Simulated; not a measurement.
Data:

La$_{2}$SeO$_{2}$ (space group P-3m1)

```xyz
5
Lattice="4.0930 0.0000 0.0000 -2.0465 3.5447 0.0000 0.0000 0.0000 7.1715" Properties=species:S:1:pos:R:3 pbc="T T T"
La     2.0465     1.1816     5.1027
La     0.0000     2.3631     2.0688
Se     0.0000     0.0000     0.0000
O      2.0465     1.1816     2.6990
O      0.0000     2.3631     4.4724
```

This relaxed cell (volume V₀) is scaled evenly in all directions, its shape held. The atoms relax within the cell's symmetry.

The numbers are results of r2SCAN (plane waves to 500 eV, PAW, scalar-relativistic), not measurements. k mesh 9×9×5 (Γ-centred), Fermi-Dirac smearing 0.05 eV. The energy includes the smearing's −TS. Stress and pressure are positive under compression. With the shape held, the modulus is that of even scaling; a crystal free to change shape is softer. La2SeO2 is run without spin polarisation. La2SeO2 was relaxed with its symmetry unable to fall. The zero of ΔE is the relaxed starting cell.

The scan covers V/V₀ from 0.900 to 1.100 in 9 points.

Q: What is the fitted pressure derivative B₀′?

A: 4.7.

Q: What bulk modulus at fixed cell shape B₀ follows from a third-order Birch-Murnaghan fit?

A: 97.1 GPa.

(Under strain, the slope of the energy per volume gives the stress and its curvature an elastic modulus.)
